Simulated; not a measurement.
AlN:
```
AlN
1.0
    0.00000     2.03530     2.03530
    2.03530     0.00000     2.03530
    2.03530     2.03530     0.00000
Al N
1 1
Direct
  0.00000   0.00000   0.00000
  0.50000   0.50000   0.50000
```

Relaxed with PBE.

Question: Give the optical modes at the zone centre with their infrared and Raman activity from DFPT, the unnamed program at the PBE level (PAW).

Answer: Transverse frequencies, without the LO–TO term; a row sums one degenerate level.

```json
[
 {"ω (cm⁻¹)": "440", "degeneracy": "3", "IR ((D/Å)²/amu)": "67.21", "Raman (Å⁴/amu)": "0", "activity": "IR", "symmetry": "T1u"}
]
```

Question: How high does the top mode go among those that the LO–TO term moves?

Answer: 860 cm⁻¹ for q along x.

Space group Fm-3m (rock salt). This is a known high-pressure phase of the composition, computed here at zero pressure and temperature. Symmetry was held in the PBE relaxation; phonons on a q-mesh show no instability. The volume moved by -32 % from the start of the relaxation.

Potentials: the later of the program's two PAW sets.
